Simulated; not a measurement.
# Zr$_{2}$Zn under strains and displacements

Method: DFT PBEsol, scalar-relativistic, plane waves, PAW.

Plane waves to 420 eV, a k mesh through Γ of 18×18×18 on the computed 3-atom cell and Gaussian smearing (0.10 eV); no spin polarisation.

Reference cell:

```
CELL_PARAMETERS angstrom
-1.64365 1.64365 5.66975
1.64365 -1.64365 5.66975
1.64365 1.64365 -5.66975
ATOMIC_POSITIONS crystal
Zr 0.65614 0.65614 0.00000
Zr 0.34386 0.34386 0.00000
Zn 0.00000 0.00000 0.00000
```

Each variant moves atoms of this cell by the vectors given, if any (Å), and then applies a symmetric strain (tensor components, Cartesian axes). The reference cell isn't relaxed at this level. Energies are per atom at zero smearing, counted from the lowest variant. Pressure is positive in compression.

1. strain (xx yy zz yz xz xy, %) -2.75 -2.75 3.25 0.00 0.00 0.00; moves: Zr1 (0.000, 0.000, -0.184); Zr2 (0.000, 0.000, 0.184)
2. strain (xx yy zz yz xz xy, %) 1.94 1.94 7.94 0.00 0.00 0.00; moves: Zr1 (0.000, 0.000, -0.306); Zr2 (0.000, 0.000, 0.306)
3. strain (xx yy zz yz xz xy, %) -2.72 -2.72 -5.72 0.00 0.00 0.00; moves: Zr1 (0.000, 0.000, 0.184); Zr2 (0.000, 0.000, -0.184)
4. strain (xx yy zz yz xz xy, %) -1.21 -1.21 1.79 0.00 0.00 0.00; moves: Zr1 (0.000, 0.000, 0.073); Zr2 (0.000, 0.000, -0.073)

```tsv
variant	ΔE (meV/atom)	P (GPa)	largest force (eV/Å)	gap on mesh (eV)	space group
1	?	?	?	?	?
2	342.8	-8.22	1.28	0	I4/mmm
3	202.6	13.24	3.16	0	I4/mmm
4	0.0	-1.99	0.90	0	I4/mmm
```

Task: Give the withheld rows.

Result:
| variant | ΔE (meV/atom) | P (GPa) | largest force (eV/Å) | gap on mesh (eV) | space group |
| --- | --- | --- | --- | --- | --- |
| 1 | 107.2 | -0.10 | 1.96 | 0 | I4/mmm |

Timing: 4 timed runs behind this (PBEsol single point; inputs of 3 atoms) took 19 to 25 s of wall time each, on one thread (processor not recorded). The program was a development build.
